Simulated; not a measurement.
C:
```
C
1.0
    2.30545     4.57409     0.00000
   -2.30545     4.57409     0.00000
   -1.55353     0.00000     3.24490
C
8
Cartesian
 -0.78678   7.35840   1.45532
 -0.76675   1.78979   1.78958
  0.01001   7.35840   0.16713
 -1.56354   1.78979   3.07777
 -2.46216   3.03086   2.85126
  0.90863   6.11732   0.39364
  0.13187   3.03086   2.01609
 -1.68540   6.11732   1.22881
```

Relaxed with PBEsol. PBEsol in a plane-wave PAW code gives a gap of 0.17 eV.

Problem. What gap does HSE06 give on the same cell (PAW)?

Solution. 0.95 eV, 0.77 eV more. The hybrid was solved on a coarser mesh and at special points; its gap is the smallest among all of these.

```tsv
k	v1 PBEsol	c1 PBEsol	v1 HSE06	c1 HSE06
Γ	0.00	2.77	[?]	[?]
Y	-0.55	2.18	[?]	[?]
A	-1.08	1.67	[?]	[?]
M	-0.53	1.24	[?]	[?]
V2	-1.25	2.37	-1.40	3.36
L2	-0.75	0.83	-0.85	1.58
```

Problem. Top valence (v1) and lowest conduction level (c1) in eV from each method's valence maximum (which need not be a listed point): supply the withheld HSE06 values.

Solution. 
- M, v1 HSE06: -0.63
- M, c1 HSE06: 2.17
- Γ, v1 HSE06: 0.00
- Γ, c1 HSE06: 3.88
- A, v1 HSE06: -1.21
- A, c1 HSE06: 2.62
- Y, v1 HSE06: -0.60
- Y, c1 HSE06: 3.11

Cost on shared cores: the PBEsol run (SCF on a 7×7×9 mesh, then bands and DOS) very roughly 70 core-seconds, the HSE06 run (SCF on 4×4×5, then a few points) very roughly 90 core-seconds; the tasks are unlike.

Space group C2/c. The start of the workflow was typed in or built on a structure type; neither database checked (COD, Materials Project) lists it. It is not the phase usual at ambient conditions (space group No. 194, 227). Symmetry was held in the PBEsol relaxation. At this level the phase is mechanically unstable. The volume moved by 100 % from the start of the relaxation.

Potentials: the earlier of the program's two PAW sets. The files were generated under PBE; for other functionals the program regenerates the frozen cores, and for LDA and PBEsol the local potential too.
